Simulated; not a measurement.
CdS (P6_3mc), relaxed with LDA (plane waves, PAW): a = b = 4.072 Å, c = 19.931 Å, α = β = 90.00°, γ = 120.00°.

| Quantity | Value |
|---|---|
| gap (eV) | 0.97 |
| B₀ by P(V) fit (GPa) | 67.9 |

**Question.** The same phase is relaxed and computed with HSE06 in the same code. What are the cell and these values now?

**Answer.** a = b = 4.1647 Å, c = 20.3659 Å, α = β = 90.00°, γ = 120.00°.

- gap (eV) = 2.12
- B₀ by P(V) fit (GPa) = 59.4

Built on a structure type that need not be the filed one of that space group: CdS, P6_3mc (Pearson symbol hP12). Not the usual ambient phase: CdS, P6_3mc (Pearson symbol hP12). All cells were relaxed under the symmetry of their starts (and spin orders); stability against distortions was not tested throughout. Scalar-relativistic: spin–orbit coupling is off unless named, which matters more the heavier the elements.

Potentials: the later of the program's two PAW sets.

The program is a plane-wave DFT code.
